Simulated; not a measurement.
This cell of MoSe2 (2H-MoS2 type, space group P6_3/mmc) is off equilibrium:

```xyz
6
Lattice="3.2278 0.0000 0.0000 -1.6139 2.7954 0.0000 0.0000 0.0000 12.3469" Properties=species:S:1:pos:R:3 pbc="T T T"
Mo     0.0000     1.8636     3.0867
Mo     1.6139     0.9318     9.2602
Se     0.0000     1.8636     7.5897
Se     1.6139     0.9318     1.4163
Se     1.6139     0.9318     4.7572
Se     0.2828     2.1464    10.9307
```

Computed with PBEsol-D3(BJ) (plane waves to 420 eV, PAW, scalar-relativistic). k mesh 9×9×3 (Γ-centred), Fermi-Dirac smearing 0.05 eV. The energy includes the smearing's −TS. Compression counts positive. MoSe2 is run without spin polarisation. MoSe2 was relaxed with its symmetry unable to fall.

Task: Predict the force on every atom, in eV/Å.

Result: 
```json
[
 {"atom": "Mo1", "Fx": "0.021", "Fy": "0.030", "Fz": "-0.008"},
 {"atom": "Mo2", "Fx": "1.722", "Fy": "2.443", "Fz": "-1.315"},
 {"atom": "Se3", "Fx": "-0.241", "Fy": "-0.084", "Fz": "-0.065"},
 {"atom": "Se4", "Fx": "0.027", "Fy": "0.040", "Fz": "0.015"},
 {"atom": "Se5", "Fx": "-0.008", "Fy": "-0.011", "Fz": "0.002"},
 {"atom": "Se6", "Fx": "-1.522", "Fy": "-2.417", "Fz": "1.372"}
]
```

Task: What is the stress tensor (GPa)?

Result: 
```
  -0.57    -1.76    -2.69
  -1.76     2.47    -5.08
  -2.69    -5.08     3.50
```
The pressure, a third of the trace, is 1.80 GPa.

Task: In it atom 6 sits (0.283, 0.283, 0.000) Å away from its relaxed site. What is its energy relative to the relaxed cell?

Result: 616 meV/cell.

(For displaced atoms, the force is minus the slope of the energy, and its curvature is a force constant, which sets phonon frequencies.)
